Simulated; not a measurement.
Given:

Ca2H3Br:
Space group P-3m1 (No. 164); a = b = 3.8932 Å, c = 6.8549 Å, α = β = 90.00°, γ = 120.00°

```tsv
atom	site	symmetry	x	y	z
Ca	2d	3m.	0.6667	0.3333	0.1850
H	2d	3m.	0.3333	0.6667	0.1488
H	1a	-3m.	0.0000	0.0000	0.0000
Br	1b	-3m.	0.0000	0.0000	0.5000
```

This is the r²SCAN-relaxed structure.

Problem. All from r²SCAN in a plane-wave PAW code, unless another level is named. Predict the Bader charges.

Solution. Ca +1.50, H -0.73 to -0.71, Br -0.82 e.

The first step of the workflow began from a Materials Project structure, measured or hypothetical; the Crystallography Open Database copy checked does not list it. Whether it is the stable phase at ambient conditions was not checked. The r²SCAN relaxation kept the symmetry of its start; whether a distortion lowers the energy is not shown.

Potentials: the later of the program's two PAW sets.
